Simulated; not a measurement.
Question: Each is relaxed and computed with plane-wave PAW PBEsol. Which alone has a direct gap?
A) GeO2, rutile
B) HfSiO4, I4_1/amd (Hf on 4a, Si on 4b, O on 16h)
C) BaTiO3, Amm2 (Ba on 2a, Ti on 2b, O on 4e, O on 2a)
D) LaAlO3, cubic perovskite

Answer: A, GeO2, rutile. GeO2: gap 1.56 eV (direct); BaTiO3: gap 2.15 eV (indirect); LaAlO3: gap 3.45 eV (indirect); HfSiO4: gap 5.37 eV (indirect). Not the usual ambient phase: BaTiO3, Amm2 (Ba on 2a, Ti on 2b, O on 4e, O on 2a); LaAlO3, cubic perovskite. Unstable at this level: LaAlO3, cubic perovskite. All cells were relaxed under the symmetry of their starts (and spin orders); stability against distortions was not tested throughout. Rows with no word on spin ran without spin polarisation. Scalar-relativistic: spin–orbit coupling is off unless named, which matters more the heavier the elements.

Potentials: the earlier of the program's two PAW sets. The files were generated under PBE; for other functionals the program regenerates the frozen cores, and for LDA and PBEsol the local potential too.
